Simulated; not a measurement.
CaO:
Space group P6₃/mmc (No. 194); a = 3.909 Å, b = 3.909 Å, c = 4.684 Å, α = 90.00°, β = 90.00°, γ = 120.00°

| atom | site | symmetry | x | y | z |
|---|---|---|---|---|---|
| Ca | 2d | -6m2 | 0.6667 | 0.3333 | 0.2500 |
| O | 2c | -6m2 | 0.3333 | 0.6667 | 0.2500 |

Relaxed at zero pressure with DFT-LDA with PAW potentials.

Q: The volume is raised by 6 % and shape and atoms relax at that volume. What pressure results, and how do the axes share the change?

A: -5.3 GPa; a 2.1 %, b 2.1 %, c 1.6 %; the energy rises by 16 meV/atom.

Q: The gap sampled on the k-mesh is 3.22 eV before. And after?

A: 3.01 eV.

Q: Give the new structure.

A: 
Space group P6₃/mmc (No. 194); a = b = 3.9928 Å, c = 4.7579 Å, α = β = 90.00°, γ = 120.00°

```
atom  site  symmetry       x       y       z
----  ----  --------  ------  ------  ------
Ca      2d      -6m2  0.6667  0.3333  0.2500
O       2c      -6m2  0.3333  0.6667  0.2500
```

The phase is kept; no other phase was compared at this pressure.

Space group P6_3/mmc. The workflow started from a Materials Project entry (that database holds measured and hypothetical structures alike); the Crystallography Open Database copy checked does not list it. It is not the phase usual at ambient conditions (space group No. 225). Symmetry was held in the LDA relaxation; phonons on a q-mesh show no instability.

Potentials: the later of the program's two PAW sets.
